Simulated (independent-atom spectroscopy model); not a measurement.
**X-ray reflectivity of Cr / Al₂O₃**

Model calculation of the specular X-ray reflectivity by Parratt recursion with Névot-Croce roughness and Henke factors; no beam divergence or background; θ is the grazing angle of incidence, not 2θ. Photon energy 8047.8 eV; layers from the top.

```csv
layer,density (g/cm³),thickness (nm),roughness of its top (nm)
Cr,7.14,5.14,0.75
Al₂O₃,3.95,substrate,0.51
```

(θ (°), log₁₀ R): (0.100, -0.03), (0.150, -0.04), (0.200, -0.06), (0.250, -0.09), (0.300, -0.35), (0.350, -0.62), (0.400, -0.83), (0.450, -1.02), (0.500, -1.22), (0.550, -1.43), (0.600, -1.65), (0.650, -1.89), (0.700, -2.15), (0.750, -2.43), (0.800, -2.75), (0.850, -3.12), (0.900, -3.52), (0.950, -3.83), (1.000, -3.86), (1.050, -3.75), (1.100, -3.66), (1.150, -3.61), (1.200, -3.61), (1.250, -3.65), (1.300, -3.72), (1.350, -3.82), (1.400, -3.95), (1.450, -4.11), (1.500, -4.30), (1.550, -4.54), (1.600, -4.83), (1.650, -5.21), (1.700, -5.75), (1.750, -6.82), (1.800, -6.84), (1.850, -6.06), (1.900, -5.76), (1.950, -5.62), (2.000, -5.56), (2.050, -5.55), (2.100, -5.59), (2.150, -5.66), (2.200, -5.76), (2.250, -5.88), (2.300, -6.04), (2.350, -6.22), (2.400, -6.42), (2.450, -6.64), (2.500, -6.86), (2.550, -7.06)

The reflectivity stays below one half from 0.3° on. Away from its ends the grid shows 2 minima deeper than 0.02 in log₁₀ R, and log₁₀ R is -7.1 at 2.55°.
